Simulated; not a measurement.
Unnamed-code input:

Unnamed-code input:
```yaml
crystal:
  lattice:
    - [0.0, 2.7144054533, 2.7144054533]
    - [2.7144054533, 0.0, 2.7144054533]
    - [2.7144054533, 2.7144054533, 0.0]
  atoms:
    - { symbol: Si, position: [0.5, 0.5, 0.5] }
    - { symbol: Si, position: [0.75, 0.75, 0.75] }
kpoints:
  mp_grid: { grid: [9, 9, 9] }
  band_path:
    path:
      - [[0.0, 0.0, 0.0], [0.5, 0.0, 0.5], [0.625, 0.25, 0.625]]  # Γ-X-U
      - [[0.375, 0.375, 0.75], [0.0, 0.0, 0.0], [0.5, 0.5, 0.5], [0.5, 0.25, 0.75], [0.5, 0.0, 0.5]]  # K-Γ-L-W-X
      - [VBM, CBM]
    npoints: 18
hamiltonian:
  xc: r2scan
  dispersion: d4
  pseudopotentials: { paw: { folder: ./paw }, kind: paw }
scf:
  n_extra_bands: 8
  convergence: { dr2_threshold: 0.0000000001 }
  occupations: { method: fixed }
checkpoint: { write: static.run }
output:
  forces: true
  stress: true
  eigenvalues: true
  cutoff_correction: 700 eV
  dos:
    e_range: [-15.0, 12.0]
    de: 0.05
    nscf_kmesh: { grid: [13, 13, 13] }
    projected: { site_lists: { cell: [Si] } }
```

Output (shortened):

```
Pseudopotentials: kind: paw
Pseudopotential: Si, paw, valence charge 4
Functional definition: r2SCAN
Crystal: 2 atoms, lattice volume = 39.999 Å³
Basis set: ecut = 500 eV, 965 PW (Γ), exchange–correlation on 120×120×120 points (64 copies of the dense FFT grid, shifted against one another)
Bands: 12, of which v1, the nominal top of the filled ones, is band 4 counted from 1 (3 counted from 0)
Symmetry: 48 space group operations
Space group: Fd-3m (ITA 227), of the structure as read, at distance tolerance 3.4e-5 Å
k-points: 35 of 729
PAW frozen core: Si, regenerated for the run's functional
Initial density: superposition of atomic densities (chi_scale 0.1, normalization cell)
Initial wavefunctions: pseudopotential atomic-orbital guess
Eigensolver: davidson
Functional: x = r2scan, c = r2scan; τ floored in thin density (d = 2e-4 eV/Å³)
SCF iter   1: F=—  HF=-1278.349454 eV  |F-HF|=—  |Δ(HF+E_count)|=         —  Δρ=4.62e-2  dr2=7.40e-1  dr2_τ=1.35e-2  ethr=3.10e-3  ⟨swp⟩=4.4  Hψ=2442  notcnv=0  defer=196
all-band conjugate gradients solve this SCF's bands
preconditioner: auto → none
SCF iter   2: F=—  HF=-1278.349465 eV  |F-HF|=—  |Δ(HF+E_count)|=   1.13e-5  Δρ=2.23e-2  dr2=1.52e-1  dr2_τ=4.27e-4  ethr=3.10e-3  ⟨swp⟩=2.0  Hψ=780  notcnv=0  defer=200
SCF iter   3: F=—  HF=-1278.369089 eV  |F-HF|=—  |Δ(HF+E_count)|=   1.96e-2  Δρ=1.50e-3  dr2=5.56e-4  dr2_τ=4.43e-6  ethr=1.90e-3  ⟨swp⟩=2.0  Hψ=396  notcnv=0  defer=202
SCF iter   4: F=—  HF=-1278.369272 eV  |F-HF|=—  |Δ(HF+E_count)|=   1.83e-4  Δρ=1.22e-4  dr2=2.41e-6  dr2_τ=5.08e-8  ethr=6.95e-6  ⟨swp⟩=2.5  Hψ=524  notcnv=0  defer=204
SCF iter   5: F=—  HF=-1278.369275 eV  |F-HF|=—  |Δ(HF+E_count)|=   2.26e-6  Δρ=8.82e-6  dr2=1.25e-8  dr2_τ=9.97e-10  ethr=3.01e-8  ⟨swp⟩=2.0  Hψ=458  notcnv=0  defer=159
SCF iter   6: F=—  HF=-1278.369276 eV  |F-HF|=—  |Δ(HF+E_count)|=   1.55e-6  Δρ=9.13e-7  dr2=4.13e-10  dr2_τ=3.07e-12  ethr=1.57e-10  ⟨swp⟩=2.0  Hψ=534  notcnv=0  defer=130
SCF iter   7: F=-1278.369276 eV  HF=-1278.369276 eV  |F-HF|=1.82e-12  |Δ(HF+E_count)|=  5.46e-11  Δρ=6.50e-8  dr2=5.93e-13  dr2_τ=4.03e-14  ethr=1.25e-12  ⟨swp⟩=11.0  Hψ=3134  notcnv=0
SCF 1 converged in 7 iterations: F = -1278.369276 eV  dr2 = 5.93e-13
NSCF: frozen V_eff on 16 k-points
NSCF: frozen V_eff on 16 k-points
NSCF: frozen V_eff on 16 k-points
NSCF: frozen V_eff on 12 k-points
NSCF: frozen V_eff on 4 k-points
NSCF: frozen V_eff on 13 k-points
NSCF: frozen V_eff on 11 k-points
NSCF: frozen V_eff on 7 k-points
NSCF: frozen V_eff on 13 k-points
NSCF: frozen V_eff on 6 k-points
NSCF: frozen V_eff on 5 k-points
NSCF: frozen V_eff on 8 k-points
NSCF: frozen V_eff on 4 k-points
NSCF: frozen V_eff on 6 k-points
NSCF: frozen V_eff on 4 k-points
NSCF: frozen V_eff on 6 k-points
NSCF: frozen V_eff on 4 k-points
NSCF: frozen V_eff on 4 k-points
NSCF: frozen V_eff on 2 k-points
NSCF: frozen V_eff on 129 k-points
NSCF: frozen V_eff on 84 k-points
SCF converged after 7 iterations
Free energy (F): -1278.369276 eV
Harris-Foulkes:  -1278.369276 eV  (|F-HF|=1.82e-12)
Internal energy: -1278.369276 eV  (E = F + TS)
E sigma→0 (E₀):  -1278.369276 eV
Estimated correction to a cutoff of 700 eV: -0.001555 eV
Fermi energy:    6.157607 eV
--- Per-component energies (eV) ---
  E_band       = 6.835167
  E_kinetic    = 81.572426
  E_local      = -47.949124  (includes V_loc(G=0)·N_el)
  E_nonlocal   = 44.331988
  E_hartree    = 14.890938
  E_xc         = -105.422288
  E_vxc        = -101.599776  (∫ρ·V_xc dr)
  E_paw        = -1036.790443  (= ΣΔE_a)
  E_vpaw       = -3.237638  (= ΣTr[D̂ρ^β])
  E_aug_tail   = 0.000031  (compensation charges beyond the density's cutoff)
  E_vtau       = 3.935383  (kinetic-family band-sum trace: ∫τ·v_τ [+ j·A + Jᵃ·Aᵃ] dr)
  E_ewald      = -228.611336
  E_disp       = -0.238602  (pairwise vdW)
  E_core_change = -0.152866  (= ΣΔE_core)
  E_smearing   =  0.000000  (= −TS)
  E_closure    = 0.000000  (closes the sum)
  Σ components = -1278.369276   (vs F -1278.369276, Δ=0.00e0)
  [band-id]    e_kinetic+e_local+e_nonlocal+2·e_hartree+e_vxc+e_vpaw+e_augmentation_tail+e_vtau = 6.835165   (vs E_band 6.835167, Δ=-2.21e-6)
--- Forces (eV/Å), atoms counted from 1 ---
  atom   1  Si     0.00000000     0.00000000     0.00000000
  atom   2  Si     0.00000000     0.00000000     0.00000000
  max |Σ_I F_I| component: 7.40e-17 eV/Å
--- Stress (GPa, compression-positive) ---
       -0.003864       0.000000       0.000000
        0.000000      -0.003864       0.000000
        0.000000       0.000000      -0.003864
  P = ⅓ Tr σ = -0.0039 GPa (-0.039 kbar)
  The stress holds the Pulay correction. Without it, at fixed plane waves, as pw.x and ABINIT print it: P = -0.0231 GPa
  The stress includes an estimate of the error left by incomplete SCF convergence (largest component 0.0000 GPa).
--- Band table (eV; the first three rows and the last of 35) ---
  k-point 0: bands = ["-6.3902", "6.1576", "6.1576", "6.1576", "8.8990", "8.8990", "8.8990", "10.1478", "14.2620", "14.2620", "14.8568", "18.1816"]
  k-point 1: bands = ["-6.2200", "4.7801", "5.9048", "5.9048", "8.9797", "9.2710", "9.2710", "11.2045", "13.8522", "13.8522", "15.5074", "17.6569"]
  k-point 2: bands = ["-5.7201", "2.6066", "5.4523", "5.4523", "8.6186", "9.8333", "9.8333", "13.2300", "13.6421", "13.6421", "15.9624", "18.2471"]
  k-point 34: bands = ["-2.4741", "-1.2473", "1.9067", "2.5740", "10.3248", "10.4057", "11.1914", "13.0053", "16.2196", "17.7425", "19.6718", "21.1216"]
  band table: 12 of 12 bands, residual norms ≤ 1.0e-3 eV
```

Cost: very roughly 10 core-seconds on shared cores.

The r²SCAN+D4 relaxation kept the symmetry of its start.

Potentials: the earlier of the program's two PAW sets. The files were generated under PBE; for other functionals the program regenerates the frozen cores, and for LDA and PBEsol the local potential too.

The unnamed code is a plane-wave DFT program.
